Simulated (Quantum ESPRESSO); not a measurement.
Field gradients of Cs$_{2}$NaBiBr$_{6}$ from the PAW reconstruction of the field gradient on a scalar-relativistic PBE ground state (a modified build of Quantum ESPRESSO, JTH datasets). The input of pw.x:

```
&CONTROL
  calculation = 'scf'
  prefix = 'x'
  pseudo_dir = './pseudo'
  outdir = './out'
  tprnfor = .true.
/
&SYSTEM
  ibrav = 0
  nat = 10
  ntyp = 4
  ecutwfc = 60
  ecutrho = 240
  occupations = 'fixed'
  nbnd = 46
/
&ELECTRONS
  conv_thr = 1e-11
/
ATOMIC_SPECIES
Cs 132.905 Cs.GGA_PBE-JTH.UPF
Na 22.990 Na.GGA_PBE-JTH.UPF
Bi 208.980 Bi.GGA_PBE-JTH.UPF
Br 79.904 Br.GGA_PBE-JTH.UPF
CELL_PARAMETERS angstrom
    0.000000000000     5.825070000000     5.825070000000
    5.825070000000     0.000000000000     5.825070000000
    5.825070000000     5.825070000000     0.000000000000
ATOMIC_POSITIONS crystal
Cs     0.750000000000     0.750000000000     0.750000000000
Cs     0.250000000000     0.250000000000     0.250000000000
Na     0.500000000000     0.500000000000     0.500000000000
Bi     0.000000000000     0.000000000000     0.000000000000
Br     0.753440000000     0.246560000000     0.246560000000
Br     0.246560000000     0.753440000000     0.753440000000
Br     0.246560000000     0.753440000000     0.246560000000
Br     0.753440000000     0.246560000000     0.753440000000
Br     0.246560000000     0.246560000000     0.753440000000
Br     0.753440000000     0.753440000000     0.246560000000
K_POINTS automatic
4 4 4 0 0 0
```
The cell comes from the Materials Project (a computed structure). It is Cs2NaBiBr6 in Fm-3m; whether this form has been observed was not checked. Stability against distortions was not tested.

Vzz is the sum of three terms, each taken along its main axis: the smooth valence density, the ions (nucleus and frozen core) with the augmentation charges of all other spheres, and the all-electron minus smooth density in the atom's own sphere. The split hangs on the datasets.  Cores are frozen. Against all-electron runs on small test molecules, this scheme's |Vzz| missed by −5 % on Br.

```json
[
 {"site": "Br (atoms 5, 6, 7, 8, 9, 10)", "smooth valence density": "-0.067", "ions and other spheres": "0.127", "own sphere": "___", "Vzz (a.u.)": "___"}
]
```

Problem. Some entries are withheld; supply them.

Solution. 
- Br (atoms 5, 6, 7, 8, 9, 10), own sphere: 2.259
- Br (atoms 5, 6, 7, 8, 9, 10), Vzz (a.u.): 2.319
